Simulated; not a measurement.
CoIrN2:
```
CoIrN2
1.0
    1.34821     0.77839     6.05910
   -1.34821     0.77839     6.05910
    0.00000    -1.55678     6.05910
Co Ir N
1 1 2
Direct
  0.50000   0.50000   0.50000
  0.00000   0.00000   0.00000
  0.89389   0.89389   0.89389
  0.10611   0.10611   0.10611
```
The run is spin-polarised: a weak ferromagnet with 0.37 μB per cell, mostly on Co.

Relaxed with PBEsol. Special points in fractions of this cell's reciprocal vectors: Γ (0.000, 0.000, 0.000); T (0.500, 0.500, 0.500); H2 (0.822, 0.178, 0.500); H0 (0.500, -0.178, 0.178); L (0.500, 0.000, 0.000); S0 (0.339, -0.339, 0.000); S2 (0.661, 0.000, 0.339); F (0.500, 0.000, 0.500).

List the band energies nearest the Fermi level at these points for PBEsol (plane waves, PAW).

In eV from the Fermi level; about four levels below and three above (degenerate sets whole), none deeper than 8.9 eV; … stands for higher levels left out; points with the same levels are listed once.

| k | below | above |
|---|---|---|
| Γ ↑ | -0.75 -0.75 -0.07 -0.07 | 3.86 3.86 … |
| T ↑ | -1.94 -1.94 -1.90 -1.90 -0.76 | 1.85 1.85 2.91 2.91 |
| H2 ↑ | -1.38 -1.04 -0.58 -0.28 | 2.00 2.47 3.80 |
| L ↑ | -1.97 -1.51 -1.11 -0.46 | 0.64 1.63 2.37 |
| S0 ↑ | -1.30 -1.06 -0.68 -0.17 | 1.90 2.55 3.75 |
| F ↑ | -1.81 -1.31 -1.10 -0.18 | 1.63 1.85 3.28 |
| Γ ↓ | -1.64 -1.64 -1.58 -0.70 -0.70 | 0.01 0.01 4.00 4.00 |
| T ↓ | -1.91 -1.91 -1.61 -1.61 -0.50 | 1.91 1.91 3.08 3.08 |
| H2 ↓ | -1.27 -0.74 -0.36 -0.02 | 2.14 2.63 3.85 |
| L ↓ | -1.74 -1.48 -0.76 -0.15 | 0.68 1.63 2.49 |
| S0 ↓ | -2.14 -1.22 -0.76 -0.43 | 0.07 2.05 2.71 |
| F ↓ | -1.75 -1.73 -1.25 -0.76 | 0.11 1.63 2.02 |

Space group R-3m. The start of the workflow was typed in or built on a structure type; neither database checked (COD, Materials Project) lists it. Its standing as an ambient phase is unchecked. The PBEsol relaxation kept the symmetry of its start; whether a distortion lowers the energy is not shown. Magnetic state: ferromagnetic, the only order run, not a proven ground state. Its formation energy is positive at this level, so the cell may be metastable or incomplete. No Hubbard U is applied. Spin–orbit coupling is left out wherever it is not named.

Potentials: the earlier of the program's two PAW sets. The files were generated under PBE; for other functionals the program regenerates the frozen cores, and for LDA and PBEsol the local potential too.
